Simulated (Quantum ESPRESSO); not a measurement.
How field gradients follow strain in H₄NF (P6₃mc)

```
CELL_PARAMETERS angstrom
      4.40767     0.00000     0.00000
     -2.20383     3.81715     0.00000
      0.00000     0.00000     7.13632
ATOMIC_POSITIONS crystal
  H  0.53787 0.07575 0.92307
  H  0.46213 0.53788 0.42307
  H  0.92425 0.46213 0.92307
  H  0.46213 0.92425 0.42307
  H  0.53787 0.46213 0.92307
  H  0.07575 0.53788 0.42307
  H  0.33333 0.66667 0.22863
  H  0.66667 0.33333 0.72863
  N  0.33333 0.66667 0.37471
  N  0.66667 0.33333 0.87471
  F  0.33333 0.66667 0.99764
  F  0.66667 0.33333 0.49764
```
The geometry is a computed Materials Project entry, not a measured one. It is H4NF in P6₃mc; whether this form has been observed was not checked. Stability against distortions was not tested. Forces on the atoms reach 0.28 eV/Å at this level.

Isotropic strain: all lattice vectors are scaled together, so the volume changes by about three times as much; fractional positions kept.

Method: field gradients by a PBE PAW density (pw.x of a modified build of Quantum ESPRESSO, JTH datasets) with the all-electron reconstruction of Petrilli and co-workers, 30 Ha, k-mesh 6×6×3 through Γ. Values are those of the named site's first atom. Cores are frozen. Against all-electron runs on small test molecules, this scheme's |Vzz| missed by −3 to +1 % on H, under 1 % on N, −6 to +4 % (−29 % in KF) on F.

```json
[
 {"lattice scale factor": "0.98", "Vzz H1 (a.u.)": "0.292", "Vzz H2 (a.u.)": "0.291"},
 {"lattice scale factor": "0.99", "Vzz H1 (a.u.)": "0.269", "Vzz H2 (a.u.)": "0.268"},
 {"lattice scale factor": "1", "Vzz H1 (a.u.)": "0.248", "Vzz H2 (a.u.)": "0.247"},
 {"lattice scale factor": "1.01", "Vzz H1 (a.u.)": "0.228", "Vzz H2 (a.u.)": "0.227"},
 {"lattice scale factor": "1.02", "Vzz H1 (a.u.)": "0.210", "Vzz H2 (a.u.)": "0.209"}
]
```
